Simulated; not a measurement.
The cell is the one relaxed in the Materials Project (mp-931), not relaxed further here; entries there can be hypothetical.

An input for ThP and the output that it gave: DFT, PBEsol, PAW with the program's default frozen-core files, scalar-relativistic.

```yaml
crystal:
  lattice:
    - [0.0, 2.9337153651, 2.9337153651]
    - [2.9337153651, 0.0, 2.9337153651]
    - [2.9337153651, 2.9337153651, 0.0]
  atoms:
    - { symbol: Th, position: [0.5, 0.5, 0.5] }
    - { symbol: P, position: [0.0, 0.0, 0.0] }
kpoints:
  mp_grid: { grid: [11, 11, 11] }
  band_path:
    path:
      - [0.0, 0.0, 0.0]
      - [0.5, 0.0, 0.5]
      - [0.625, 0.25, 0.625]
      - [0.375, 0.375, 0.75]
      - [0.0, 0.0, 0.0]
      - [0.5, 0.5, 0.5]
      - [0.5, 0.25, 0.75]
      - [0.5, 0.0, 0.5]
    npoints: 8
scf:
  occupations: { method: fermi_dirac, width: 0.08 }
hamiltonian:
  xc: pbesol
  pseudopotentials: { kind: paw }
output:
  forces: true
  stress: true
  eigenvalues: true
  efg: { contact_densities: true }
  populations: true
  bader: true
  dos: { projected: true, de: 0.2, e_range: [-14, 8] }
```

The log:

```
Th: projections on atomic orbitals take those of the free atom [Xe 4f14 5d10] 5f0 6s2 6p6 6d2 7s2, of charge +0.00 (hamiltonian.pseudopotentials.projection_atoms); the dataset's partial waves leave at most 9.8e-5 of an orbital's norm unspanned inside its sphere
Th: output.efg is read without spin–orbit coupling, which moves field gradients at and beside such atoms by some per cent and up to a factor of two; PAW files take it under magnetization.noncollinear and magnetization.spin_orbit
Engine: dft
Pseudopotentials: kind: paw
Pseudopotential: Th, paw, valence charge 12, recommended cutoff 420 eV (normal)
Pseudopotential: P, paw, valence charge 5, recommended cutoff 420 eV (normal)
Functional definition: PBEsol
  exchange = pbesol_x
  correlation = pbesol_c
Crystal: 2 atoms, lattice volume = 50.499 Å³
Basis set: ecut = 420 eV, 965 PW (Γ), exchange–correlation on 60×60×60 points (8 copies of the dense FFT grid, shifted against one another)
Bands: 13, of which v1, the nominal top of the filled ones, is band 9 counted from 1 (8 counted from 0)
Symmetry: 48 space group operations
Space group: Fm-3m (ITA 225), of the structure as read, at distance tolerance 3.7e-5 Å
k-points: 56 of 1331
Non-local potential: Th, projectors of the file, l = 0: 3, l = 1: 2, l = 2: 2, l = 3: 3
Non-local potential: P, projectors of the file, l = 0: 2, l = 1: 2, l = 2: 2
PAW form: soft (Blöchl's): semilocal exchange-correlation on the pseudo side does not see the compensation charge
PAW frozen core: Th, regenerated for the run's functional, and the local potential with it (the file was generated under x = pbe(κ = 0.804, μ = 0.2195149727645171), c = pbe(β = 0.06672455060314922))
PAW frozen core: P, regenerated for the run's functional, and the local potential with it (the file was generated under x = pbe(κ = 0.804, μ = 0.2195149727645171), c = pbe(β = 0.06672455060314922))
PAW one-centre angular grid: Th, 590 points (default); XC on 64 Gauss nodes
PAW one-centre angular grid: P, 110 points (default); XC on 64 Gauss nodes
Initial density: superposition of atomic densities (neutral atoms: chi_scale 0, normalization atom), corrected by the library's trained network
Initial wavefunctions: pseudopotential atomic-orbital guess
Functional: x = pbesol(κ = 0.804, μ = 0.12345679012345678), c = pbesol(β = 0.046)
SCF iter   1: F=—  HF=-13799.290286 eV  |F-HF|=—  |Δ(HF+E_count)|=         —  Δρ=2.96e-3  dr2=6.99e-3  ethr=1.77e-3  ⟨swp⟩=5.6  Hψ=3883  notcnv=0
preconditioner: auto → Kerker (q_TF=auto, 2.276 Å⁻¹)  [metal: Δε(μ)=0.059 eV  Ē_g=11.173 eV  σ=0.080 eV  W_gap=0.18  n_scr=14 (ndim 8)  ℏωp=20.2 eV  f_vac=0.000  D(μ)=1.29/eV (n_scr^D=14)]
SCF iter   2: F=—  HF=-13799.288181 eV  |F-HF|=—  |Δ(HF+E_count)|=   2.11e-3  Δρ=1.35e-3  dr2=1.23e-3  ethr=4.11e-5  ⟨swp⟩=2.5  Hψ=1592  notcnv=0
SCF iter   3: F=—  HF=-13799.287946 eV  |F-HF|=—  |Δ(HF+E_count)|=   2.35e-4  Δρ=3.01e-4  dr2=4.55e-5  ethr=7.23e-6  ⟨swp⟩=2.0  Hψ=984  notcnv=0
SCF iter   4: F=—  HF=-13799.287939 eV  |F-HF|=—  |Δ(HF+E_count)|=   7.09e-6  Δρ=5.56e-5  dr2=1.63e-6  ethr=2.68e-7  ⟨swp⟩=2.7  Hψ=1184  notcnv=0
SCF iter   5: F=—  HF=-13799.287939 eV  |F-HF|=—  |Δ(HF+E_count)|=   6.82e-8  Δρ=1.84e-5  dr2=1.76e-7  ethr=9.59e-9  ⟨swp⟩=1.6  Hψ=904  notcnv=0
SCF iter   6: F=-13799.287939 eV  HF=-13799.287939 eV  |F-HF|=1.07e-9  |Δ(HF+E_count)|=   1.78e-8  Δρ=2.71e-6  dr2=2.90e-9  ethr=5.88e-10  ⟨swp⟩=7.3  Hψ=3565  notcnv=0
SCF 1 converged in 6 iterations: F = -13799.287939 eV  dr2 = 2.90e-9
  greatest PAW one-centre occupation: 0.979 electrons in one spin orbital (limit 2), on the Th atom at site 0 (counted from 0), in its partial waves of l = 0
NSCF: frozen V_eff on 57 k-points
SCF converged after 6 iterations
Free energy (F): -13799.287939 eV
Harris-Foulkes:  -13799.287939 eV  (|F-HF|=1.07e-9)
Internal energy: -13799.261524 eV  (E = F + TS)
E sigma→0 (E₀):  -13799.274732 eV
Entropy (-TS):   -0.026415 eV (-13.207 meV/atom)
Fermi energy:    12.732862 eV
--- Per-component energies (eV) ---
  E_band       = -6.059201
  E_kinetic    = 295.597804
  E_local      = -402.834920  (includes V_loc(G=0)·N_el)
  E_nonlocal   = 193.746163
  E_hartree    = 101.026697
  E_xc         = -447.868719
  E_vxc        = -239.587820  (∫ρ·V_xc dr)
  E_paw        = -12427.854059  (= ΣΔE_a)
  E_vpaw       = -55.034011  (= ΣTr[D̂ρ^β])
  E_aug_tail   = 0.000002  (compensation charges beyond the density's cutoff)
  E_ewald      = -1111.257918
  E_core_change = 0.183425  (= ΣΔE_core)
  E_smearing   = -0.026415  (= −TS)
  E_closure    = -0.000000  (closes the sum)
  Σ components = -13799.287939   (vs F -13799.287939, Δ=0.00e0)
--- Forces (eV/Å), atoms counted from 1 ---
  atom   1  Th     0.00000000    -0.00000000    -0.00000000
  atom   2  P     -0.00000000    -0.00000000     0.00000000
  max |Σ_I F_I| component: 2.31e-29 eV/Å
--- Stress (GPa, compression-positive) ---
       -3.785282       0.000000       0.000000
       -0.000000      -3.785282       0.000000
        0.000000       0.000000      -3.785282
  P = ⅓ Tr σ = -3.7853 GPa (-37.853 kbar)
--- PAW observables at the nuclei: V_zz in 10²¹ V/m², potentials from the cell's mean, atoms counted from 1 ---
  atom   1  Th V_zz =    +0.000000   η = 0.0000   by run symmetry: forbidden
            electrostatic potential = -20417.964925 V   contact ρ = 31035258.889595 e/Å³
  atom   2  P  V_zz =    +0.000000   η = 0.0000   by run symmetry: forbidden
            electrostatic potential = -1502.590290 V   contact ρ = 15961.913590 e/Å³
--- Band table (eV; the first three rows and the last of 56) ---
  k-point 0: bands = ["-26.8715", "-4.5283", "-4.5283", "-4.5283", "1.7595", "11.1185", "11.1185", "11.1185", "12.9047", "12.9047", "12.9047", "13.9727", "14.0118"]
  k-point 1: bands = ["-26.8685", "-4.6217", "-4.5345", "-4.5345", "1.9260", "10.7049", "10.8830", "10.8830", "12.8237", "13.0225", "13.0225", "14.2204", "14.2204"]
  k-point 2: bands = ["-26.8604", "-4.8551", "-4.5512", "-4.5512", "2.3681", "9.8358", "10.3984", "10.3984", "12.7799", "13.3259", "13.3259", "14.5896", "14.5896"]
  k-point 55: bands = ["-26.8215", "-5.0718", "-5.0615", "-4.8505", "2.9524", "9.1936", "10.3991", "10.5230", "13.0816", "13.5676", "14.7713", "14.8215", "14.9469"]
--- Löwdin populations: 2 sites ---
  site symbol       q [e]
     0     Th     11.7943
     1      P      5.1466
  spilling = 0.003472 (of n_electrons = 17.000000)
--- Bader charges: 2 sites ---
  site symbol  charge [e]  shift [e]
     0     Th      1.7413     0.0000
     1      P     -1.7413     0.0000
  estimated error of the sums over rays = 4.4e-4 e
```

A run of the calculation behind this (2 atoms in its input) took 11 s on one thread (processor not recorded). The program was a development build.
